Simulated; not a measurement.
HgI$_{2}$:
```xyz
6
Lattice="2.7038 -3.7863 0.0000 2.7038 3.7863 0.0000 0.0000 0.0000 14.4704" Properties=species:S:1:pos:R:3 pbc="T T T"
Hg     2.7038     1.1371    14.4597
Hg     2.7038    -1.1371     7.2245
I      2.7038     0.7663     5.3904
I      2.7038    -0.7663    12.6256
I      2.7038    -3.0594     9.0431
I      2.7038     3.0594     1.8079
```

Relaxed with plane-wave PAW PBE. Indices refer to the conventional cell of Cmc2_1, a = 5.408 Å, b = 7.573 Å, c = 14.470 Å, α = 90.00°, β = 90.00°, γ = 90.00°.

Q: Simulate the powder diffraction pattern (Cu Kα, λ = 1.54184 Å; lines above 1 %) up to 2θ = 90°.

A: Simulated powder pattern, Cu Kα, λ = 1.54184 Å (kinematic, ideal powder, no thermal factors, no anomalous dispersion; the 30 strongest lines at most, above 1 %, up to 2θ = 90°):

```
2θ (°)  d (Å)  I/Imax (%)    hkl
------  -----  ----------  -----
12.23   7.235          74  (002)
20.18   4.401          17  (110)
21.10   4.210          85  (111)
23.66   3.760         100  (112)
27.43   3.251          47  (113)
30.00   2.978          65  (023)
32.03   2.795          12  (114)
33.13   2.704          39  (200)
35.44   2.533          12  (202)
37.18   2.418          21  (115)
39.18   2.299          30  (025)
39.39   2.287         9.9  (130)
39.90   2.259          15  (131)
41.40   2.181          17  (132)
42.75   2.115          21  (116)
43.80   2.067          11  (133)
45.30   2.002          42  (223)
47.00   1.933         9.4  (134)
48.06   1.893         8.7  (040)
48.66   1.871         9.0  (117)
50.45   1.809          12  (008)
50.88   1.794         7.6  (135)
52.22   1.752          26  (225)
52.57   1.741         7.6  (311)
53.79   1.704          11  (312)
55.36   1.660         7.6  (136)
59.62   1.551         9.1  (240)
61.70   1.503          13  (208)
77.55   1.231         8.8  (423)
81.81   1.177         7.5  (248)
```

The workflow started from a Materials Project entry (that database holds measured and hypothetical structures alike); the Crystallography Open Database files this formula in space group No. 36, but the cells were not matched. Its standing as an ambient phase is unchecked. The PBE relaxation kept the symmetry of its start; whether a distortion lowers the energy is not shown. The volume lies over 15 % above that of the usual cell of this phase: another minimum, or an error of the functional. A crystal of weakly bound molecules computed without a dispersion correction: the cell and the soft elastic constants depend strongly on that. Spin–orbit coupling is left out wherever it is not named.

Potentials: the later of the program's two PAW sets.
